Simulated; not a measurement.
BaHfO3:
```yaml
crystal:
  lattice:
    - [4.17483, 0.00000, 0.00000]
    - [0.00000, 4.17483, 0.00000]
    - [0.00000, 0.00000, 4.17483]
  atoms:
    - { symbol: Ba, position: [0.00000, 0.00000, 0.00000] }
    - { symbol: Hf, position: [0.50000, 0.50000, 0.50000] }
    - { symbol: O, position: [0.00000, 0.50000, 0.50000] }
    - { symbol: O, position: [0.50000, 0.50000, 0.00000] }
    - { symbol: O, position: [0.50000, 0.00000, 0.50000] }
```

Relaxed with HSE06. Special points in fractions of this cell's reciprocal vectors: Γ (0.000, 0.000, 0.000); X (0.000, 0.500, 0.000); M (0.500, 0.500, 0.000); R (0.500, 0.500, 0.500).

Q: List the band energies nearest the valence-band maximum at these points for HSE06 in a plane-wave PAW code.

A: In eV from the valence-band maximum; about four levels below and three above (degenerate sets whole), none deeper than 8.9 eV; points with the same levels are listed once.

| k | below | above |
|---|---|---|
| Γ | -1.04 -1.04 -1.04 -0.16 -0.16 -0.16 | 5.18 5.18 5.18 |
| X | -1.79 -1.79 -1.69 -0.51 -0.51 | 5.72 8.15 8.15 |
| M | -1.09 -0.94 -0.94 -0.05 | 8.04 8.04 8.32 |
| R | -2.60 -2.60 -2.60 0.00 0.00 0.00 | 7.69 7.69 7.69 |

Space group Pm-3m (cubic perovskite). Symmetry was held in the HSE06 relaxation. No spin polarisation was allowed. The hybrid was solved on a coarse mesh, the path and, where they were found, the r²SCAN edge points; its band edges are the extreme levels among these. Scalar-relativistic: spin–orbit coupling is off unless named, which matters more the heavier the elements.

Potentials: the later of the program's two PAW sets.
